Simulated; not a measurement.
hypothetical Ti (diamond)

```xyz
2
Lattice="0.0000 2.8395 2.8395 2.8395 0.0000 2.8395 2.8395 2.8395 0.0000" Properties=species:S:1:pos:R:3 pbc="T T T"
Ti     1.4198     1.4198     1.4198
Ti     0.0000     0.0000     0.0000
```

Level of theory: PBE (plane waves to 420 eV, PAW, scalar-relativistic). DFPT wavenumbers on a 14×14×14 k mesh, in cm⁻¹ and rounded to 5; i marks imaginary ones, q is in fractions of the reciprocal vectors of the cell shown, and the three acoustic modes at Γ are left out. Ti is run without spin polarisation. Ti was placed on the diamond prototype; in this space group it isn't among the measured cells at hand, so it is a hypothetical phase, unless it forms under other conditions; at ambient conditions Ti is hcp (space group No. 194), and at high temperature bcc (No. 229). Ti was relaxed with its symmetry unable to fall.

Question: Is the structure dynamically stable at Γ, L = (0.5, 0.0, 0.0), X = (0.5, 0.5, 0.0)?

Answer: Unstable at this level: the lowest mode is 285i cm⁻¹ at L = (0.5, 0.0, 0.0).

Question: List the wavenumbers at Γ, L = (0.5, 0.0, 0.0), X = (0.5, 0.5, 0.0), with degeneracies.

Answer: 
```
q                                 wavenumbers (cm⁻¹)
-------------------  -------------------------------
Γ                                          250i (×3)
L = (0.5, 0.0, 0.0)  285i, 190i (×2), 155i (×2), 60i
X = (0.5, 0.5, 0.0)  240i (×2), 205i (×2), 110i (×2)
```
